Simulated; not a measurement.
Question: Fe$_{3}$Si in space group Fm-3m (No. 225; Fe on 8c, Fe on 4b, Si on 4a) is relaxed with plane-wave PAW PBE. What lattice parameters of the conventional cell result?

Answer: a = 5.602 Å.

These are the values of the symmetrised cell.

Question: Is it a metal or does it have a gap at this level?

Answer: No gap at this level.

The workflow started from a Materials Project entry (that database holds measured and hypothetical structures alike); the Crystallography Open Database files this formula in space group No. 225, but the cells were not matched. Its standing as an ambient phase is unchecked. Symmetry was held in the PBE relaxation; its stability against distortions is not shown here. Magnetic state: ferromagnetic, chosen from 3 collinear starts compared on coarse meshes (ties went to the first, and starts can fall back to one state), not a proven ground state.

Potentials: the later of the program's two PAW sets.
